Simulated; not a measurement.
In PBE (plane waves, PAW), AlN in the rock salt structure (Fm-3m) relaxes to a = 4.071 Å. Al has 6 nearest neighbours from 2.04 Å (octahedral); N has 6 nearest neighbours from 2.04 Å (octahedral). Its formation energy from the elements is -1.19 eV/atom, with no fitted shifts.

The Kohn–Sham gap is 4.44 eV (indirect). The valence maximum lies at Γ and the conduction minimum at X (3 equivalent valleys). HSE06 on the same cell gives 5.83 eV. The electron mass is 0.33, 0.33, 0.58 mₑ (principal values).

The bulk modulus is 251 GPa. The relaxed-ion elastic constants in GPa are C11 = 422, C12 = 167, C44 = 305. The elastic constants imply a Debye temperature near 1180 K. Perturbation theory gives ε∞ = 5.19. Letting the ions move raises it to ε0 = 19.8. Born charges are Al +2.99, N -2.99 e. The phonon dispersion is stable (no imaginary branch). Without the LO–TO term the highest mode at Γ lies at 13.18 THz. Bader charges are Al +2.49, N -2.49 e.

This is a known high-pressure phase of the composition, computed here at zero pressure and temperature. Symmetry was held in the PBE relaxation. The volume moved by -32 % from the start of the relaxation. The references are the lowest solids computed at this level, not always the standard phases (solids in place of the gases).

Potentials: the later of the program's two PAW sets.
